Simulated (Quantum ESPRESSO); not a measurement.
Field gradients of InGaP2 from PBE PAW (JTH datasets; density from pw.x of a modified build of Quantum ESPRESSO, gradients reconstructed from it by a script). The input of pw.x:

```
&CONTROL
  calculation = 'scf'
  prefix = 'x'
  pseudo_dir = './pseudo'
  outdir = './out'
  tprnfor = .true.
/
&SYSTEM
  ibrav = 0
  nat = 4
  ntyp = 3
  ecutwfc = 40
  ecutrho = 160
  occupations = 'fixed'
  nbnd = 22
/
&ELECTRONS
  conv_thr = 1e-11
/
ATOMIC_SPECIES
In 114.818 In.GGA_PBE-JTH.UPF
Ga 69.723 Ga.GGA_PBE-JTH.UPF
P 30.974 P.GGA_PBE-JTH.UPF
CELL_PARAMETERS angstrom
    2.027370033398     1.170502634529     6.634343000000
   -2.027370033398     1.170502634529     6.634343000000
    0.000000000000    -2.341005269059     6.634343000000
ATOMIC_POSITIONS crystal
In     0.500240000000     0.500240000000     0.500240000000
Ga     0.000217000000     0.000217000000     0.000217000000
P      0.119577000000     0.119577000000     0.119577000000
P      0.629950000000     0.629950000000     0.629950000000
K_POINTS automatic
7 7 7 0 0 0
```
The geometry is a computed Materials Project entry, not a measured one. It is InGaP2 in R3m; whether this form has been observed was not checked. Stability against distortions was not tested.

Vzz is the sum of three terms, each taken along its main axis: the smooth valence density, the ions (nucleus and frozen core) with the augmentation charges of all other spheres, and the all-electron minus smooth density in the atom's own sphere. The split hangs on the datasets.  Cores are frozen. Against all-electron runs on small test molecules, this scheme's |Vzz| missed by −17 % on In, −8 % on Ga. P had no test against all-electron runs. Spin–orbit coupling is left out, a limit on In.

```tsv
site	smooth valence density	ions and other spheres	own sphere	Vzz (a.u.)
In (atom 1)	0.028	-0.028	…	…
Ga (atom 2)	-0.034	0.033	…	…
P1 (atom 3)	0.039	-0.035	…	…
P2 (atom 4)	-0.047	0.045	…	…
```

Question: What belongs in the gaps?

Answer: 
- In (atom 1), own sphere: 0.129
- In (atom 1), Vzz (a.u.): 0.129
- Ga (atom 2), own sphere: -0.139
- Ga (atom 2), Vzz (a.u.): -0.140
- P1 (atom 3), own sphere: 0.135
- P1 (atom 3), Vzz (a.u.): 0.140
- P2 (atom 4), own sphere: -0.098
- P2 (atom 4), Vzz (a.u.): -0.101
